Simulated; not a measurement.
Input, command and steps of a relaxation.

```yaml
crystal:
  lattice:
    - [2.9462918941, 0.0, 0.0]
    - [-1.4731459471, 2.5515636273, 0.0]
    - [0.0, 0.0, 26.3941427271]
  atoms:
    - { symbol: Al, position: [0.6666666667, 0.3333333333, 0.7088717555] }
    - { symbol: Al, position: [0.6666666667, 0.3333333333, 0.9577949112] }
    - { symbol: Al, position: [0.3333333333, 0.6666666667, 0.0422050888] }
    - { symbol: Al, position: [0.3333333333, 0.6666666667, 0.2911282445] }
    - { symbol: Al, position: [0.0, 0.0, 0.3755384222] }
    - { symbol: Al, position: [0.0, 0.0, 0.6244615778] }
    - { symbol: Ag, position: [0.0, 0.0, 0.8774890294] }
    - { symbol: Ag, position: [0.3333333333, 0.6666666667, 0.7891776373] }
    - { symbol: Ag, position: [0.6666666667, 0.3333333333, 0.2108223627] }
    - { symbol: Ag, position: [0.0, 0.0, 0.1225109706] }
    - { symbol: Ag, position: [0.3333333333, 0.6666666667, 0.544155696] }
    - { symbol: Ag, position: [0.6666666667, 0.3333333333, 0.455844304] }
basis:
  ecutwfc: 420
kpoints:
  mp_grid: { grid: [12, 12, 2] }
hamiltonian:
  xc: pbesol
scf:
  occupations: { method: gaussian, width: 0.1 }
output:
  forces: true
  stress: true
  eigenvalues: true
relax:
  adjacent_minimum: "off"
  f_tol: 0.008
  max_steps: 40
  cell: { stress_tol: 0.015, fix: [a, b, gamma] }
```

```bash
dft run input.yaml --threads 1 --pin off --max-ram 2560MiB --backend cpu --events-out ev --progress --plain --runs-dir out
```

Method: DFT PBEsol, scalar-relativistic, plane waves, PAW.

Of 6 frames 5 are shown, positions in Å and forces in eV/Å; the SCF threshold varies from step to step. Steps run on the plane waves of an earlier cell, with a Pulay correction in the pressure. The basis is chosen afresh for the last frame, the zero of the energies, and at times for earlier ones too; energy and pressure can step there, also at an unchanged geometry. Where two frames share a geometry here, they differ by under 2 meV/atom and 0.3 GPa.

```xyz
12
Lattice="2.9463 0.0000 0.0000 -1.4731 2.5516 0.0000 0.0000 0.0000 26.3941" Properties=species:S:1:pos:R:3:forces:R:3 pbc="T T T" step=1 free_energy_over_end_meV_per_atom=0.74 pressure_GPa=-1.24
Al    1.4731    0.8505   18.7101    0.0000    0.0000   -0.1309
Al    1.4731    0.8505   25.2802    0.0000    0.0000    0.1309
Al    0.0000    1.7010    1.1140    0.0000    0.0000   -0.1309
Al    0.0000    1.7010    7.6841    0.0000    0.0000    0.1309
Al    0.0000    0.0000    9.9120    0.0000    0.0000   -0.1309
Al    0.0000    0.0000   16.4821    0.0000    0.0000    0.1309
Ag    0.0000    0.0000   23.1606    0.0000    0.0000    0.0174
Ag    0.0000    1.7010   20.8297    0.0000    0.0000   -0.0174
Ag    1.4731    0.8505    5.5645    0.0000    0.0000    0.0174
Ag    0.0000    0.0000    3.2336    0.0000    0.0000   -0.0174
Ag    0.0000    1.7010   14.3625    0.0000    0.0000    0.0174
Ag    1.4731    0.8505   12.0316    0.0000    0.0000   -0.0174
12
Lattice="2.9463 0.0000 0.0000 -1.4731 2.5516 0.0000 0.0000 0.0000 26.2344" Properties=species:S:1:pos:R:3:forces:R:3 pbc="T T T" step=2 free_energy_over_end_meV_per_atom=0.08 pressure_GPa=-0.65
Al    1.4731    0.8505   18.5763    0.0000    0.0000    0.0600
Al    1.4731    0.8505   25.1476    0.0000    0.0000   -0.0600
Al    0.0000    1.7010    1.0867    0.0000    0.0000    0.0600
Al    0.0000    1.7010    7.6580    0.0000    0.0000   -0.0600
Al    0.0000    0.0000    9.8315    0.0000    0.0000    0.0600
Al    0.0000    0.0000   16.4028    0.0000    0.0000   -0.0600
Ag    0.0000    0.0000   23.0301    0.0000    0.0000   -0.0081
Ag    0.0000    1.7010   20.6939    0.0000    0.0000    0.0081
Ag    1.4731    0.8505    5.5405    0.0000    0.0000   -0.0081
Ag    0.0000    0.0000    3.2043    0.0000    0.0000    0.0081
Ag    0.0000    1.7010   14.2853    0.0000    0.0000   -0.0081
Ag    1.4731    0.8505   11.9491    0.0000    0.0000    0.0081
12
Lattice="2.9463 0.0000 0.0000 -1.4731 2.5516 0.0000 0.0000 0.0000 26.2646" Properties=species:S:1:pos:R:3:forces:R:3 pbc="T T T" step=3 free_energy_over_end_meV_per_atom=-0.02 pressure_GPa=-0.75
Al    1.4731    0.8505   18.6043    0.0000    0.0000   -0.0012
Al    1.4731    0.8505   25.1701    0.0000    0.0000    0.0012
Al    0.0000    1.7010    1.0945    0.0000    0.0000   -0.0012
Al    0.0000    1.7010    7.6603    0.0000    0.0000    0.0012
Al    0.0000    0.0000    9.8494    0.0000    0.0000   -0.0012
Al    0.0000    0.0000   16.4152    0.0000    0.0000    0.0012
Ag    0.0000    0.0000   23.0531    0.0000    0.0000    0.0056
Ag    0.0000    1.7010   20.7213    0.0000    0.0000   -0.0056
Ag    1.4731    0.8505    5.5433    0.0000    0.0000    0.0056
Ag    0.0000    0.0000    3.2116    0.0000    0.0000   -0.0056
Ag    0.0000    1.7010   14.2982    0.0000    0.0000    0.0056
Ag    1.4731    0.8505   11.9664    0.0000    0.0000   -0.0056
12
Lattice="2.9463 0.0000 0.0000 -1.4731 2.5516 0.0000 0.0000 0.0000 26.2693" Properties=species:S:1:pos:R:3:forces:R:3 pbc="T T T" step=4 free_energy_over_end_meV_per_atom=-0.02 pressure_GPa=-0.78
Al    1.4731    0.8505   18.6073    0.0000    0.0000    0.0000
Al    1.4731    0.8505   25.1749    0.0000    0.0000    0.0000
Al    0.0000    1.7010    1.0944    0.0000    0.0000    0.0000
Al    0.0000    1.7010    7.6620    0.0000    0.0000    0.0000
Al    0.0000    0.0000    9.8508    0.0000    0.0000    0.0000
Al    0.0000    0.0000   16.4185    0.0000    0.0000    0.0000
Ag    0.0000    0.0000   23.0580    0.0000    0.0000   -0.0011
Ag    0.0000    1.7010   20.7242    0.0000    0.0000    0.0011
Ag    1.4731    0.8505    5.5451    0.0000    0.0000   -0.0011
Ag    0.0000    0.0000    3.2113    0.0000    0.0000    0.0011
Ag    0.0000    1.7010   14.3016    0.0000    0.0000   -0.0011
Ag    1.4731    0.8505   11.9678    0.0000    0.0000    0.0011
12
Lattice="2.9463 0.0000 0.0000 -1.4731 2.5516 0.0000 0.0000 0.0000 26.2671" Properties=species:S:1:pos:R:3:forces:R:3 pbc="T T T" step=6 free_energy_over_end_meV_per_atom=0.00 pressure_GPa=-0.77
Al    1.4731    0.8505   18.6058    0.0000    0.0000    0.0000
Al    1.4731    0.8505   25.1728    0.0000    0.0000    0.0000
Al    0.0000    1.7010    1.0943    0.0000    0.0000    0.0000
Al    0.0000    1.7010    7.6614    0.0000    0.0000    0.0000
Al    0.0000    0.0000    9.8501    0.0000    0.0000    0.0000
Al    0.0000    0.0000   16.4171    0.0000    0.0000    0.0000
Ag    0.0000    0.0000   23.0560    0.0000    0.0000    0.0000
Ag    0.0000    1.7010   20.7226    0.0000    0.0000    0.0000
Ag    1.4731    0.8505    5.5445    0.0000    0.0000    0.0000
Ag    0.0000    0.0000    3.2112    0.0000    0.0000    0.0000
Ag    0.0000    1.7010   14.3002    0.0000    0.0000    0.0000
Ag    1.4731    0.8505   11.9669    0.0000    0.0000    0.0000
```

The run took 90 s on 1 thread of Intel(R) Xeon(R) 6975P-C (Granite Rapids), with other jobs on the host, peak memory 0.77 GiB.